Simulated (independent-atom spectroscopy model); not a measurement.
**X-ray reflectivity of MgO / Si**

Calculated: specular X-ray reflectivity by Parratt recursion with Névot-Croce roughness and Henke factors; no beam divergence or background; θ is the grazing angle of incidence, not 2θ. Photon energy 17479.3 eV; layers from the top.

```
layer  density (g/cm³)  thickness (nm)  roughness of its top (nm)
  MgO             3.45            4.95                       0.75
   Si             2.33       substrate                        0.4
```

```
θ (°)  log₁₀ R
  0.1    -0.01
 0.15    -1.15
  0.2    -1.67
 0.25    -2.15
  0.3    -2.66
 0.35    -3.25
  0.4    -3.95
 0.45    -4.35
  0.5    -4.25
 0.55    -4.22
  0.6    -4.34
 0.65    -4.58
  0.7    -4.95
 0.75    -5.51
  0.8    -6.53
 0.85    -6.91
  0.9    -6.24
 0.95    -6.11
    1    -6.17
 1.05    -6.35
  1.1    -6.63
 1.15    -6.95
  1.2    -7.23
 1.25    -7.38
  1.3    -7.45
 1.35    -7.53
  1.4    -7.65
 1.45    -7.81
  1.5    -7.99
 1.55    -8.17
  1.6    -8.34
 1.65    -8.50
  1.7    -8.66
 1.75    -8.82
  1.8    -8.98
```

The reflectivity stays below one half from 0.15° on. Away from its ends the grid shows 2 minima deeper than 0.02 in log₁₀ R, and log₁₀ R is -9.0 at 1.8°.
